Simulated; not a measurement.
**Moving the functional in Ga2AsP**

```cif
data_structure
_symmetry_space_group_name_H-M 'R3m:H'
_symmetry_Int_Tables_number 160
_cell_length_a 3.9302
_cell_length_b 3.9302
_cell_length_c 19.2518
_cell_angle_alpha 90.000
_cell_angle_beta 90.000
_cell_angle_gamma 120.000
_cell_volume 257.53
loop_
_atom_site_label
_atom_site_type_symbol
_atom_site_symmetry_multiplicity
_atom_site_Wyckoff_symbol
_atom_site_fract_x
_atom_site_fract_y
_atom_site_fract_z
_atom_site_occupancy
As1 As 3 a 0.66667 0.33333 0.20840 1
Ga1 Ga 3 a 0.33333 0.66667 0.16418 1
Ga2 Ga 3 a 0.00000 0.00000 0.00244 1
P1 P 3 a 0.33333 0.66667 0.04165 1
```

The cell comes from a database or a generator and needn't be the stable form of this composition.

Kept alike: task equation of state; k mesh 8 × 8 × 8; occupations fermi-dirac, width 0.05 eV; no spin polarisation. Program: an electronic-structure code, built-in PAW. Cutoffs run from 420 to 500 eV. The mesh is that of the run's cell of 4 atoms. No spin-orbit coupling.

| run | volume (Å³/atom) | bulk modulus (GPa) |
| --- | --- | --- |
| A | 21.466 | 79.7 |
| B | 21.345 | 76.8 |
| C | 20.756 | 82.0 |

Volume and modulus come from cells scaled at fixed shape and fractions; off cubic symmetry such a modulus can lie above the relaxed one. All rows use potentials made for PBE.

**Question.** The runs differ in the functional (and the cutoff that goes with it) alone: LDA; PBEsol; r2SCAN. Which run is which?

**Answer.** Run A is r2SCAN; run B is PBEsol; run C is LDA. The volume runs from 20.756 (LDA) to 21.466 Å³/atom (r2SCAN). The bulk modulus runs from 76.8 (PBEsol) to 82.0 GPa (LDA).

Wall time of the runs with 4 atoms in the input: LDA equation of state, 56 s on 2 threads of Intel Xeon Platinum 8375C (Ice Lake); r2SCAN equation of state, 67 s on 2 threads of Intel Xeon 6975P-C (Granite Rapids); PBEsol equation of state, 72 s on one thread of Intel Xeon at 2.3 GHz. This isn't a like-for-like benchmark. The hosts were shared, and the program was a development build.
